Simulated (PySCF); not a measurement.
## C4H4F2 (SMILES CC=C=C(F)F): values from several kinds of calculation

**Molecular properties.** Dipole moment: 2.24 D (PBE/def2-TZVP, PySCF) [1]. Dipole moment: 2.45 D (PBE0/def2-TZVP, PySCF) [1]. Highest occupied level: -5.93 eV (PBE/def2-TZVP, PySCF) [1]. Highest occupied level: -7.24 eV (PBE0/def2-TZVP, PySCF) [1]. Mean static polarisability: 53.6 bohr³ (PBE/def2-TZVP, PySCF) [1]. Mean static polarisability: 51.9 bohr³ (PBE0/def2-TZVP, PySCF) [1]. Orbital gap: 4.29 eV (PBE/def2-TZVP, PySCF) [1]. Orbital gap: 6.60 eV (PBE0/def2-TZVP, PySCF) [1].

[1] gas phase, geometry PBE0-D3(BJ)/def2-SVP.

Levels differ between rows, so values are not all on one footing.
